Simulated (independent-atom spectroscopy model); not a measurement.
# DyMg₂Mn₃S₈: electron backscattering and penetration

Material: DyMg₂Mn₃S₈, density 3.604 g/cm³ (from a DFT-relaxed cell). Simulated by single-scattering Monte Carlo in a thick homogeneous target (6000 tracks per energy, so values carry statistical noise): Dirac partial-wave elastic cross sections of free atoms and continuous slowing down by the Joy-Luo formula, without straggling or secondary electrons. Tracks are followed down to 3 % of the beam energy or 100 eV, whichever is larger.

Input settings:

```yaml
task: "sem"
elements: ["Dy", "Mg", "Mn", "S"]
counts: [1, 2, 3, 8]
density: 3.604   # g/cm^3
beam_energy: [3, 20, 25]   # keV
tilt: 70   # deg
```

Beam tilt 70° from the normal.

| beam (keV) | backscatter coefficient | mean exit energy / beam energy | depth holding 99 % of tracks (nm) | median deposition depth (nm) | radius holding 90 % of exits (nm) |
| --- | --- | --- | --- | --- | --- |
| 3 | 0.54 | 0.76 | 99 | 22 | 66 |
| 20 | 0.56 | 0.80 | 2200 | 540 | 1400 |
| 25 | 0.56 | 0.82 | 3200 | 830 | 2000 |

Run: 1.1 s of CPU time on 1 thread of Intel(R) Xeon(R) Processor @ 2.60GHz (shared host), peak memory 0.87 GiB.
